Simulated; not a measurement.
An input:

Input:
```yaml
crystal:
  lattice:
    - [-2.1284732921, 2.1284732921, 3.957789611]
    - [2.1284732921, -2.1284732921, 3.957789611]
    - [2.1284732921, 2.1284732921, -3.957789611]
  atoms:
    - { symbol: Mo, position: [0.9861506673, 0.4861506673, 0.5] }
    - { symbol: Mo, position: [0.2361506673, 0.2361506673, 0.0] }
    - { symbol: Mo, position: [0.7638493327, 0.7638493327, 0.0] }
    - { symbol: Mo, position: [0.5138493327, 0.0138493327, 0.5] }
    - { symbol: N, position: [0.25, 0.75, 0.5] }
    - { symbol: N, position: [0.5, 0.5, 0.0] }
kpoints:
  mp_grid: { grid: [14, 14, 14] }
hamiltonian:
  xc: r2scan
  pseudopotentials: { kind: paw }
scf:
  occupations: { method: gaussian, width: 0.05 }
relax:
  f_tol: 0.01
  max_steps: 60
  cell: { stress_tol: 0.03 }
output: { eigenvalues: true }
```

Problem. How many symmetry operations and irreducible k-points will the run report?

Solution. 16 operations, 244 of 2744 k-points.

Problem. With a cutoff of 500 eV, how many plane waves at Γ?

Solution. 1807.

It took roughly 5 core-minutes on shared server cores.

Space group I4_1/amd (anti-anatase). The workflow started from a Materials Project entry (that database holds measured and hypothetical structures alike); the Crystallography Open Database files this formula in space group No. 141, but the cells were not matched. Its standing as an ambient phase is unchecked. The r²SCAN relaxation kept the symmetry of its start; whether a distortion lowers the energy is not shown. The run is not spin-polarised.

Potentials: the later of the program's two PAW sets.

The program is a plane-wave DFT code.
